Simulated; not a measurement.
TiC in space group P6_3/mmc (No. 194; Ti on 2c, C on 2d) at seven volumes, DFT-PBEsol with PAW potentials, shape and atoms relaxed at each. One row is withheld.

```json
[
 {"V (Å³/atom)": "10.743", "P (GPa)": "23.31"},
 {"V (Å³/atom)": "11.097", "P (GPa)": "14.35"},
 {"V (Å³/atom)": "11.451", "P (GPa)": "6.63"},
 {"V (Å³/atom)": "11.805", "P (GPa)": "-0.01"},
 {"V (Å³/atom)": "12.160", "P (GPa)": "-5.74"},
 {"V (Å³/atom)": "12.514", "P (GPa)": "?"},
 {"V (Å³/atom)": "12.868", "P (GPa)": "-14.88"}
]
```

Q: Fit the shown pressures and predict the withheld one.

A: Third-order Birch–Murnaghan: P = (3/2)B₀(x^(7/2) − x^(5/2))[1 + (3/4)(B′ − 4)(x − 1)] with x = (V₀/V)^(2/3). Least squares on the six rows gives V₀ = 11.805 Å³/atom, B₀ = 205.0 GPa, B′ = 3.99. At V = 12.514, x = 0.9619 and P = -10.64 GPa. The run itself gave -10.66 GPa.

The start of the workflow was typed in or built on a structure type; neither database checked (COD, Materials Project) lists it. It is not the phase usual at ambient conditions (space group No. 225). The PBEsol relaxation kept the symmetry of its start; its stability against distortions is not shown here. The run is not spin-polarised. The volume moved by -18 % from the start of the relaxation.

Potentials: the earlier of the program's two PAW sets. The files were generated under PBE; for other functionals the program regenerates the frozen cores, and for LDA and PBEsol the local potential too.
